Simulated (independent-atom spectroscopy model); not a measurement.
Ion backscattering of SmB₂Rh₂C

Material: SmB₂Rh₂C, density 8.49 g/cm³ (from a DFT-relaxed cell). Simulated ion backscattering from a thin film (Rutherford cross sections with L'Ecuyer screening, mean atomic weights, no energy loss or resonances); ideal resolution, and atoms about as light as the ion give no peak.

Conditions: 2 MeV ⁴He ions, scattering angle 150°.

```csv
energy (keV),assignment,relative intensity,kinematic factor,cross section (b/sr)
467,B,0.96,0.2334,0.0287
547,C,0.73,0.2736,0.0436
1730,Rh,100.0,0.8648,2.98
1811,Sm,94.6,0.9054,5.64
```

Question: How do the shares of the listed intensity compare with the atomic fractions?

Answer: Rh: 50.9 % of the intensity, 33.3 % of the atoms; Sm: 48.2 % of the intensity, 16.7 % of the atoms; B: 0.5 % of the intensity, 33.3 % of the atoms; C: 0.4 % of the intensity, 16.7 % of the atoms. The Rutherford cross section grows roughly as Z².
